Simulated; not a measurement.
CuI:
```xyz
6
Lattice="4.1615 0.0000 0.0000 -2.0807 3.6039 0.0000 0.0000 0.0000 9.5133" Properties=species:S:1:pos:R:3 pbc="T T T"
Cu     2.0801     0.0000     3.1711
Cu    -1.0401     1.8014     6.3422
Cu     1.0407     1.8025     0.0000
I      2.0806     0.0000     7.9277
I     -1.0403     1.8019     1.5855
I      1.0404     1.8021     4.7566
```

Tensor components refer to the Cartesian frame of this cell.

Problem. Give the high-frequency dielectric tensor and the Born effective charge tensors of the independent atoms from DFPT, PBEsol (plane waves, PAW).

Solution. 
ε∞:
```
8.09  0.00  0.00
0.00  8.09  0.00
0.00  0.00  9.44
```
Z* of atom 1 (Cu), rows: field, columns: displacement, in e:
```
0.78  0.00  0.00
0.00  1.24  0.00
0.00  0.00  1.28
```
Z* of atom 4 (I), rows: field, columns: displacement, in e:
```
-0.69   0.00   0.00
 0.00  -1.34   0.00
 0.00   0.00  -1.28
```

Space group P3_121, very nearly P6_422. The start of the workflow was typed in or built on a structure type; neither database checked (COD, Materials Project) lists it. It is not the phase usual at ambient conditions (space group No. 216). The PBEsol relaxation kept the symmetry of its start; whether a distortion lowers the energy is not shown. The workflow began spin-polarised and lost its moments. Spin–orbit coupling is left out wherever it is not named.

Potentials: the earlier of the program's two PAW sets. The files were generated under PBE; for other functionals the program regenerates the frozen cores, and for LDA and PBEsol the local potential too.
